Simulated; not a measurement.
Cr3GeN:
```
Cr3GeN
1.0
    3.81653     0.00000     0.00000
    0.00000     3.81653     0.00000
    0.00000     0.00000     3.81653
Ge N Cr
1 1 3
Direct
  0.00000   0.00000   0.00000
  0.50000   0.50000   0.50000
  0.00000   0.50000   0.50000
  0.50000   0.50000   0.00000
  0.50000   0.00000   0.50000
```

Relaxed with PBE. Special points in fractions of this cell's reciprocal vectors: Γ (0.000, 0.000, 0.000); X (0.000, 0.500, 0.000); M (0.500, 0.500, 0.000); R (0.500, 0.500, 0.500).

Task: List the band energies nearest the Fermi level at these points for plane-wave PAW PBE.

Result: In eV from the Fermi level; about four levels below and three above (degenerate sets whole), none deeper than 8.9 eV; points with the same levels are listed once.

```json
[
 {"k": "Γ", "below": "-3.06 -3.06 -3.06 -3.06 -3.06 -0.09 -0.09 -0.09", "above": "0.32 0.32 0.32"},
 {"k": "X", "below": "-0.84 -0.64 -0.13 -0.13", "above": "0.20 0.63 1.19 1.19"},
 {"k": "M", "below": "-1.14 -1.14 -0.24 -0.15", "above": "0.36 0.39 0.50"},
 {"k": "R", "below": "-1.47 -1.47 -1.47 -1.10 -1.10 -1.10", "above": "0.39 0.39 1.41"}
]
```

Space group Pm-3m (anti-perovskite). The cell is a constructed one: a structure type filled with these elements; neither database checked (COD, Materials Project) lists it. COD files the formula under space group No. 113. Its standing as an ambient phase is unchecked. The PBE relaxation kept the symmetry of its start; its stability against distortions is not shown here. The workflow began spin-polarised and lost its moments. Scalar-relativistic: spin–orbit coupling is off unless named, which matters more the heavier the elements.

Potentials: the earlier of the program's two PAW sets.
